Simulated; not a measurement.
Relaxed-ion elastic tensor of Zr (bcc (W type), Im-3m) in GPa (Voigt order), DFT-PBEsol with PAW potentials; density 6.94 g/cm³, 21.83 Å³ per atom.

```tsv
	1	2	3	4	5	6
1	88.0	95.2	95.2	0.0	0.0	0.0
2	95.2	88.0	95.2	0.0	0.0	0.0
3	95.2	95.2	88.0	0.0	0.0	0.0
4	0.0	0.0	0.0	30.3	0.0	0.0
5	0.0	0.0	0.0	0.0	30.3	0.0
6	0.0	0.0	0.0	0.0	0.0	30.3
```

**Question.** Is the crystal mechanically stable?

**Answer.** No: the smallest eigenvalue of C is -7.2 GPa.

This is a known high-temperature phase of the composition, computed here at zero pressure and temperature. The PBEsol relaxation kept the symmetry of its start. At this level the phase is dynamically unstable (imaginary phonons). No spin polarisation was allowed. As this level gives no gap, shear constants depend on the k-mesh and smearing (Fermi–Dirac, 0.1 eV here).

Potentials: the earlier of the program's two PAW sets. The files were generated under PBE; for other functionals the program regenerates the frozen cores, and for LDA and PBEsol the local potential too.
